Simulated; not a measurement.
ZnGeP2 (chalcopyrite)

```xyz
8
Lattice="-2.7500 2.7500 5.4222 2.7500 -2.7500 5.4222 2.7500 2.7500 -5.4222" Properties=species:S:1:pos:R:3 pbc="T T T"
Zn     0.0000     2.7500     2.7111
Zn     0.0000     0.0000     0.0000
Ge     2.7500     0.0000     2.7111
Ge     0.0000     0.0000     5.4222
P      1.3750     1.3936    -1.3556
P      1.3750     1.3564     4.0667
P      4.1063     1.3750     1.3556
P     -1.3564     1.3750     6.7778
```

The slice is a (100) plane (indices of the conventional cell) through the point (0.128, 0.125, 0.503) (fractional), spanned by u = [101] and v = [110] in vectors of this cell: u (5.50 Å) and v (10.84 Å, at 90° to u). It covers one period; positions are fractions (u, v).

All values below come from PBE (plane waves to 420 eV, PAW, scalar-relativistic). k mesh 9×9×9. Inside the PAW spheres the values are not all-electron values, and peaks at nuclei hang on which shells count as valence. Relaxed ZnGeP2 has the space group of a phase filed in the COD or a table of measured cells, and wasn't matched to it further. ZnGeP2 was relaxed with its symmetry unable to fall.

Q: Sketch the density of the lowest conduction band (whole band as if filled, smooth part) on this plane as a map.

A: 
```
|4520000013|
|2001100012|
|0011221000|
|0001443000|
|0001303100|
|0001344100|
|0000122110|
|2210001100|
|4310000025|
|0210000049|
|4310000025|
|2210001100|
|0000122110|
|0001344100|
|0001303100|
|0001443000|
|0011221000|
|2001100012|
|4520000013|
|0940000012|
```
Scale: ten equal steps from 0.000 (start of '0') to 0.080 (end of '9'), in the order '0123456789'. Values: density of the lowest conduction band (whole band as if filled, smooth part) in e/Å³. The map has 10 points along u (one character each, u = 0 at the left) and 20 along v (v = 0 in the bottom row).
